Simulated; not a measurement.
Data:

GaFe3:
```
CELL_PARAMETERS angstrom
      3.64097     0.00000     0.00000
      0.00000     3.64097     0.00000
      0.00000     0.00000     3.64097
ATOMIC_POSITIONS crystal
  Ga 0.00000 0.00000 0.00000
  Fe 0.00000 0.50000 0.50000
  Fe 0.50000 0.00000 0.50000
  Fe 0.50000 0.50000 0.00000
```
The run is spin-polarised.

This is the r²SCAN-relaxed structure.

Q: All from plane-wave PAW r²SCAN, unless another level is named. Predict the magnetic order.

A: ferromagnetic.

Space group Pm-3m (Cu3Au type). The first step of the workflow began from a Materials Project structure, measured or hypothetical; the Crystallography Open Database files this formula in space group No. 221, but the cells were not matched. Its standing as an ambient phase is unchecked. The cell was relaxed with r²SCAN under the symmetry of its start; its stability against distortions is not shown here. Magnetic state: ferromagnetic, chosen from 4 collinear starts compared on coarse meshes (ties went to the first, and starts can fall back to one state), not a proven ground state. Other orbital occupations within this spin state were not tried. For itinerant 3d metals, meta-GGAs of the SCAN family and hybrids are commonly reported to give too large moments.

Potentials: the later of the program's two PAW sets.
